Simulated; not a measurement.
The relaxed structure here is a generated cell of Be: the first start was made by placing the elements on the sites of a structure type, and the end was not matched to a known phase here, so it may be hypothetical. Known forms of Be include space group No. 194.

One stationary structure of Be. Space group Im-3m (No. 229), bcc (W type). Calculation: PBEsol (plane waves to 420 eV, PAW, scalar-relativistic).

```xyz
1
Lattice="-1.2462 1.2462 1.2462 1.2462 -1.2462 1.2462 1.2462 1.2462 -1.2462" Properties=species:S:1:pos:R:3 pbc="T T T"
Be     0.0000     0.0000     0.0000
```

For Be, the volume per atom is 7.74 Å³. The density is 1.93 g/cm³ and the band gap comes out as no gap (metallic). The density of states at the Fermi level is about 0.073 states/eV/atom (0.05 eV Fermi–Dirac broadening, 26×26×26 k-mesh) and the shortest distances is Be–Be 2.16 Å. The k-mesh is 26×26×26.

No spin polarisation in the result.

The run could not lose the symmetry of its start, so the end can be a saddle point.
